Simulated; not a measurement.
TaN$_{4}$Si$_{2}$:
```xyz
7
Lattice="2.9671 0.0000 0.0000 -1.4835 2.5695 0.0000 0.0000 0.0000 40.0000" Properties=species:S:1:pos:R:3 pbc="T T F"
N      0.0000     1.7130    16.5006
Si     1.4835     0.8565    16.9906
N      1.4835     0.8565    18.7412
Ta     0.0000     0.0000    20.0000
N      1.4835     0.8565    21.2588
Si     1.4835     0.8565    23.0094
N      0.0000     1.7130    23.4994
```
The layer is periodic in x and y and isolated along z.

Relaxed with PBE. Special points in fractions of this cell's reciprocal vectors: Γ (0.000, 0.000, 0.000); M (0.500, 0.000, 0.000); K (0.333, 0.333, 0.000).

Question: List the band energies nearest the Fermi level at these points for PBE with spin–orbit coupling in a plane-wave PAW code.

Answer: In eV from the Fermi level; about four levels below and three above (degenerate sets whole), none deeper than 8.9 eV; points with the same levels are listed once.

```tsv
k	below	above
Γ	-2.04 -2.04 -1.98 -1.98	1.17 1.17 3.68 3.68
M	-1.56 -1.56 -0.20 -0.20	2.65 2.65 3.16 3.16
K	-2.18 -2.17 -1.86 -1.73	0.67 0.98 3.36 3.36
```

Space group P-6m2 (MA2Z4 (prismatic core, outer Z over the empty site)-type). The layer was typed in or built on a layer type; whether it exists free-standing was not checked. The cell was relaxed with PBE under the symmetry of its start; whether a distortion lowers the energy is not shown. The workflow began spin-polarised and lost its moments. The cell computed holds one Ta atom, so no antiferromagnetic order was within reach.

Potentials: the later of the program's two PAW sets.
